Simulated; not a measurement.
Question: Each is relaxed and computed with DFT-r²SCAN with PAW potentials. Which is the only one with a gap?
A. EuBPd3, cubic perovskite
B. NiGePd, P4/nmm (Ni on 2a, Ge on 2c, Pd on 2c)
C. SiSnPd5, P4/mmm (Si on 1b, Sn on 1c, Pd on 1a, Pd on 4i)
D. PdS2, Pbca (Pd on 4a, S on 8c)

Answer: D, PdS2, Pbca (Pd on 4a, S on 8c). PdS2: gap 0.37 eV (indirect); EuBPd3: metal; NiGePd: metal; SiSnPd5: metal. Caveat: open 4f shells can settle in a state that is not the lowest. Spin orders computed, not proven ground states: EuBPd3, cubic perovskite ferromagnetic. Standing as an ambient phase not checked: PdS2, Pbca (Pd on 4a, S on 8c); EuBPd3, cubic perovskite; NiGePd, P4/nmm (Ni on 2a, Ge on 2c, Pd on 2c); SiSnPd5, P4/mmm (Si on 1b, Sn on 1c, Pd on 1a, Pd on 4i). Weakly bound layers, chains or molecules computed without a dispersion correction, so cells and soft constants are ill determined: PdS2, Pbca (Pd on 4a, S on 8c). All cells were relaxed under the symmetry of their starts (and spin orders); stability against distortions was not tested throughout. Rows with no word on spin ran without spin polarisation. No Hubbard U is applied. Spin–orbit coupling is left out wherever it is not named.

Potentials: the later of the program's two PAW sets.
